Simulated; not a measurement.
The relaxed structure here is a generated cell of Nb: the first start was made by a random draw of sites in a space group, and the end was not matched to a known phase here, so it may be hypothetical. Known forms of Nb include space group No. 229.

One stationary structure of Nb. These are r2SCAN (plane waves to 500 eV, PAW, scalar-relativistic) values and carry that method's errors.

```xyz
2
Lattice="2.8588 0.0000 0.0000 -1.4294 2.4758 0.0000 0.0000 0.0000 5.2462" Properties=species:S:1:pos:R:3 pbc="T T T"
Nb     0.0000     1.6505     3.9346
Nb     1.4294     0.8253     1.3115
```

### Question
Find the space group and the Wyckoff positions (tolerance 0.01 Å).

### Answer
Space group P6₃/mmc (No. 194); a = 2.8588 Å, b = 2.8588 Å, c = 5.2462 Å, α = 90.00°, β = 90.00°, γ = 120.00°

```json
[
 {"atom": "Nb", "site": "2d", "symmetry": "-6m2", "x": "0.6667", "y": "0.3333", "z": "0.2500"}
]
```

This is the hcp (Mg type).

### Question
Give the shortest distances between elements (the closest pairs, up to four, under 3.6 Å).

### Answer
Nb–Nb 2.86 Å.

| Property | Result |
|---|---|
| Volume per atom | 18.57 Å³ |
| Band gap | zero (metallic) |
| Density of states at the Fermi level | about 1.3 states/eV/atom (0.05 eV Fermi–Dirac broadening, 19×19×9 k-mesh) |

No spin polarisation in the result.

The run could not lower the symmetry of its start; a shaken copy of this end point relaxes with r2SCAN to Im-3m (No. 229), 0.31 eV/atom lower.
